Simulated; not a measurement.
# Cm2Si (antifluorite structure)

Method: PBEsol, scalar-relativistic; collinear spin; PAW, 420 eV, Γ-centred 8×8×8 mesh, 0.05 eV Gaussian smearing. The datasets are the program's generated set soft_2.

```
Cm Si
1.0
     0.00000    3.40921    3.40921
     3.40921    0.00000    3.40921
     3.40921    3.40921    0.00000
Cm Si
2 1
Direct
  0.25000 0.25000 0.25000
  0.75000 0.75000 0.75000
  0.00000 0.00000 0.00000
```

This is a trial structure made by placing the elements on a prototype's sites, so it needn't be the stable form.

Magnetic state: ferromagnetic, site spin moments Cm 6.83 μB.

The run above is the reference. The same cell was run again with other input settings; several of them aren't fit for production, so the rows show the settings' effect and aren't properties of the material.

| keys changed | outcome | ΔE (meV/atom) | P (GPa) | gap on the mesh (eV) | cell moment (μB) | largest force component (eV/Å) | SCF iterations | rough core-seconds | new warnings |
| --- | --- | --- | --- | --- | --- | --- | --- | --- | --- |
| none (reference) | converged | 0.0 | -0.1 | metal | 14.89 | 0.000 | – | – | – |
| hamiltonian.hubbard: {"sites": [{"species": "Cm", "l": "f", "u_eff": 3.0}], "double_counting": "fll"} | converged | – | 2.0 | metal | 15.11 | 0.000 | 10 | 22 | filled band counts differ across k points |
| scf.eigensolver.kind: "davidson" | converged | 0.0 | -0.1 | metal | 14.89 | 0.000 | 11 | 23 | – |

ΔE is the energy with the smearing extrapolated to zero. It is left out where the change alters the Hamiltonian or the spin treatment. The varied runs start from atomic densities (corrected by the program's trained start where that serves), with the default search for lower states unless a row changes it, while the reference went on from a saved state, so a magnet may end in another state whatever the setting.

Question: What happens with these changes: scf.occupations.method: "gaussian" → "fermi_dirac"; scf.occupations.width: 0.05 → 0.15?

Answer: outcome converged, ΔE (meV/atom) 4.3, P (GPa) 0.0, gap on the mesh (eV) metal, cell moment (μB) 14.70, largest force component (eV/Å) 0.000, SCF iterations 11, rough core-seconds 16.

1 further run (cut off, refused for memory, with changed atoms or starts, or in doubt) is left out.

Of the reference: Without a U the 5f levels of Cm lie too near the Fermi level, so their share of the states there, and what hangs on it, is overstated. Spin–orbit coupling, which matters for such heavy elements, is left out. Site moments are of spin, integrated over atomic spheres. No antiparallel order was tried.

Hardware for the timed runs behind this: 4 threads of AMD EPYC 7R43 (Zen 3). The hosts were shared, and the program was a development build.
